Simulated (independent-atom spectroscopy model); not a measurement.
Simulated characterisation of ThCu₂P₂

Density 7.692 g/cm³ (from a cell in the Crystallography Open Database); formula mass 421 g/mol; mass fractions Th 55.1 %, Cu 30.2 %, P 14.7 %.

**Photon attenuation.** Calculated by the mixture rule from the Elam, Ravel and Sieber tables (narrow beam).

```csv
hν (keV),μ/ρ (cm²/g),half-value layer (mm),photo (%),coherent (%),incoherent (%)
2.42,1303,0.000691,99.4,0.6,0.0
8.048,186.2,0.00484,97.7,2.3,0.0
15,58.02,0.0155,95.9,4.0,0.1
80,2.015,0.447,83.6,10.8,5.6
122.1,2.373,0.380,90.9,4.5,4.6
174,1.024,0.880,84.5,5.6,9.9
181,0.9349,0.964,83.5,5.7,10.8
356,0.2367,3.81,58.7,6.5,34.8
511,0.1382,6.52,42.3,5.7,52.0
661.7,0.1020,8.84,32.0,4.7,63.3
```

**Photoelectron survey.** Simulated survey. Each area is atoms × Dirac-Hartree-Slater cross section × dipole angular factor (unpolarised light) × TPP-2M mean free path, with flat transmission and tabulated elemental binding energies, so there are no chemical shifts. The TPP-2M gap parameter is set to 0, which shortens the paths if the solid is an insulator. The tabulated P 2p energy lies about 5 eV above that of elemental phosphorus, near the values of phosphates. At this photon energy non-dipole terms are ignored and TPP-2M is extrapolated. Listed are full shells bound by more than 14 eV, with kinetic energy above 150 eV and area above 1 % of the strongest (a doublet is listed only if both partners pass the cuts on binding and kinetic energy, and then whole if its stronger partner passes 1 %); Auger lines and the 2s levels of N, O and F are left out, and shallow levels are bands in real solids.

Conditions: photon energy 5414.7 eV, 45° between source and analyser.

```
binding energy (eV)  assignment  relative intensity
               16.6    Th 6p3/2                 1.2
               24.5    Th 6p1/2                0.64
               75.1    Cu 3p3/2                 3.3
               77.3    Cu 3p1/2                 1.8
               85.4    Th 5d5/2                 6.9
               92.5    Th 5d3/2                 5.1
              122.5       Cu 3s                 4.1
              182.0    Th 5p3/2                 6.8
              189.3        P 2s                 3.1
              229.0    Th 5p1/2                 3.4
              290.0       Th 5s                 2.8
              333.1    Th 4f7/2                11.7
              342.4    Th 4f5/2                 9.5
              675.2    Th 4d5/2                34.8
              712.1    Th 4d3/2                25.6
              932.7    Cu 2p3/2                23.0
              952.3    Cu 2p1/2                12.3
              966.4    Th 4p3/2                25.7
             1096.7       Cu 2s                23.9
             1168.0    Th 4p1/2                11.7
             1330.0       Th 4s                 8.6
             2145.5        P 1s                33.7
             3332.0    Th 3d5/2               100.0
             3491.0    Th 3d3/2                70.8
             4046.0    Th 3p3/2                40.3
             4830.0    Th 3p1/2                 9.0
             5182.0       Th 3s                 3.1
```

**Electron-excited X-ray lines.** Calculated thin-foil intensities (RBEB ionisation, xraylib yields and rates) for an ideal detector. Only a fixed set of main lines is modelled (Kα, Kβ; from Sc Lℓ, Lη, Lα, Lβ1-4,6,15, Lγ1-3; from Gd Mα and Mβ, which are rough), and Siegbahn partners within 80 eV are merged at their weighted mean. Lines under 0.5 % are left out.

Conditions: 100 keV beam, spectrum up to 10 keV.

Peaks as energy (keV) (assignment, relative intensity): 0.811 (Cu Lℓ, 6.2), 0.831 (Cu Lη, 1.5), 0.929 (Cu Lα1,2, 100.0), 0.949 (Cu Lβ1, 25.7), 1.022 (Cu Lβ3,4, 5.0), 2.010 (P Kα1,2, 87.7), 2.136 (P Kβ1,3, 3.9), 2.996 (Th Mα1,2, 86.2), 3.147 (Th Mβ, 50.2), 8.041 (Cu Kα1,2, 82.9), 8.905 (Cu Kβ1,3, 11.1).
